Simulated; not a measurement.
NaGa₄ in space group I4/mmm (No. 139; Ga on 4d, Na on 2a, Ga on 4e) at seven volumes, DFT-PBE with PAW potentials, shape and atoms relaxed at each. One row is withheld.

```tsv
V (Å³/atom)	P (GPa)
18.852	4.76
19.474	2.84
20.095	1.27
20.717	0.00
21.338	-1.06
21.960	-1.97
22.581	?
```

Question: Fit the shown pressures and predict the withheld one.

Answer: P = (3/2)B₀(x^(7/2) − x^(5/2))[1 + (3/4)(B′ − 4)(x − 1)] with x = (V₀/V)^(2/3). Least squares on the six rows gives V₀ = 20.711 Å³/atom, B₀ = 39.2 GPa, B′ = 5.43. At V = 22.581, x = 0.9440 and P = -2.68 GPa. The run itself gave -2.72 GPa.

The workflow started from an entry of the Crystallography Open Database (COD). Whether it is the stable phase at ambient conditions was not checked. The cell was relaxed with PBE under the symmetry of its start; its stability against distortions is not shown here.

Potentials: the later of the program's two PAW sets.
